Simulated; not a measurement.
## Computed properties of SiGe₃

SiGe3:
```
SiGe3
1.0
    3.96655     0.00000     0.00000
    0.00000     3.96655     0.00000
    0.00000     0.00000     5.59420
Si Ge
1 3
Direct
  0.00000   0.00000   0.00000
  0.50000   0.00000   0.24409
  0.50000   0.50000   0.50000
  0.00000   0.50000   0.75591
```

Space group P-4m2 (No. 115); conventional cell a = b = 3.967 Å, c = 5.594 Å, α = β = γ = 90.00°.

Method: PBEsol in a plane-wave PAW code. Geometry: relaxed at this level of theory. Other levels are named where they apply.

Cell and energy:

```yaml
volume_per_atom: 22.00 Å³
density: 4.64 g/cm³
Formation energy from the elements (no fitted shifts): 0.013 eV/atom
```

Electronic structure:

```yaml
band_gap: 0.22 eV (indirect)
valence_band_maximum: at Γ
conduction_band_minimum: at R (2 equivalent valleys)
smallest_direct_gap_on_the_standard_path: 0.54 eV
electron_effective_mass: 0.069, 0.099, 0.20 mₑ (principal values)
Electron effective mass with spin–orbit coupling: 0.069, 0.099, 0.20 mₑ (principal values)
Weight of the conduction-edge state by species (Voronoi cells): Ge 80 %, Si 20 %
Hole effective mass, band 1 of 2 at the edge: 1.8 along x, 0.23 along z (mₑ)
Hole effective mass, band 2 of 2 at the edge: 0.033 along x, 0.23 along z (mₑ)
Hole effective mass with spin–orbit coupling: 0.060, 0.060, 0.21 mₑ (principal values)
Weight of the valence-edge state by species (Voronoi cells): Ge 77 %, Si 23 %
HSE06 gap on the PBEsol cell: 0.94 eV
Gap with spin–orbit coupling: 0.14 eV
```

Mechanics:

```yaml
Bulk modulus (Birch–Murnaghan fit): 74.0 GPa
Pressure derivative B′: 4.9
Elastic constants (relaxed ions, GPa): C11 = 154, C12 = 22.3, C13 = 48.5, C33 = 126, C44 = 64.9, C66 = 39.7
mechanical_stability: stable (all eigenvalues of C positive)
hill_bulk_and_shear_moduli: 74.7 and 53.2 GPa
Young's modulus: 129 GPa
Poisson's ratio: 0.21
debye_temperature_from_the_elastic_constants: 398 K
```

Dielectric response:

```yaml
Electronic dielectric constant ε∞ (DFPT): 17.7 (xx = yy), 17.5 (zz)
Born charges (a third of the trace): Si -0.01, Ge -0.08 to +0.17 e
```

Phonons:

```yaml
Highest zone-centre frequency (without LO–TO term): 392 cm⁻¹
zone_centre_stability: no imaginary mode at Γ
```

The start of the workflow was typed in or built on a structure type; neither database checked (COD, Materials Project) lists it. Whether it is the stable phase at ambient conditions was not checked. The cell was relaxed with PBEsol under the symmetry of its start. The references are the lowest solids computed at this level, not always the standard phases. Scalar-relativistic: spin–orbit coupling is off unless named, which matters more the heavier the elements.

Potentials: the earlier of the program's two PAW sets. The files were generated under PBE; for other functionals the program regenerates the frozen cores, and for LDA and PBEsol the local potential too.
